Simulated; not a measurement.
## Zone-centre modes in Rb2NaScCl6

All numbers below come from DFT PBE, scalar-relativistic, plane waves, PAW. The runs took a 420 eV cutoff, a Γ-centred 4×4×4 mesh and Gaussian smearing (0.05 eV). No spin polarisation.

Reference structure (relaxed at this level; it needn't be the usual structure):

```
Rb Na Sc Cl
1.0
     0.00000    5.26318    5.26318
     5.26318    0.00000    5.26318
     5.26318    5.26318    0.00000
Rb Na Sc Cl
2 1 1 6
Cartesian
  7.8948 7.8948 7.8948
  2.6316 2.6316 2.6316
  5.2632 5.2632 5.2632
  0.0000 0.0000 0.0000
  2.4967 5.2632 5.2632
  5.2632 5.2632 2.4967
  8.0296 5.2632 5.2632
  5.2632 2.4967 5.2632
  5.2632 8.0296 5.2632
  5.2632 5.2632 8.0296
```

Harmonic modes by finite displacements of 0.02 Å, without the LO–TO term.

Task: At this geometry, is the structure stable against these modes?

Result: No: 3 modes are unstable, the strongest at 36i cm⁻¹.

Task: List the wavenumbers in cm⁻¹.

Result: 36i, 36i, 36i, 0, 0, 0, 38, 38, 38, 38, 38, 38, 75, 75, 75, 123, 123, 123, 134, 134, 134, 189, 189, 189, 205, 205, 285, 285, 285, 286.

Cost: 1 run of about 3 core-minutes, on AMD EPYC (Zen 3) (shared hosts).